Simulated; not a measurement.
## How the vibrations of InRh change with volume

All numbers below come from an electronic-structure code, DFT PBEsol, scalar-relativistic, plane waves, PAW. Settings: 420 eV plane-wave cutoff, Γ-centred 14×14×14 mesh, Fermi-Dirac smearing of 0.15 eV. No spin polarisation. Phonons by linear response, acoustic sum rule imposed.

Equilibrium structure at this level:
```xyz
2
Lattice="3.1902 0.0000 0.0000 0.0000 3.1902 0.0000 0.0000 0.0000 3.1902" Properties=species:S:1:pos:R:3 pbc="T T T"
In    1.5951    1.5951    1.5951
Rh    0.0000    0.0000    0.0000
```

In a metal, frequencies depend on the k mesh and the smearing, soft modes most.


Problem. Give the optical frequencies at Γ (cm⁻¹) at the three volumes and the mode Grüneisen parameters.

Solution.
```json
{"0.98 V": "187", "V": "178", "1.02 V": "169", "γ": "2.58", "degeneracy": "3"}
```

Problem. What pressures hold the two strained cells, and what bulk modulus follows?

Solution. 3.69 GPa at 0.98 V and -3.26 GPa at 1.02 V, so B = −dP/d ln V ≈ 174 GPa.

Cost: 6 of the runs behind this took 3.9 to 85 s of wall time each (median 39 s), on one thread of Arm Neoverse N1 or Arm Neoverse V1. The hosts were shared, so the times are rough. The program was a development build.
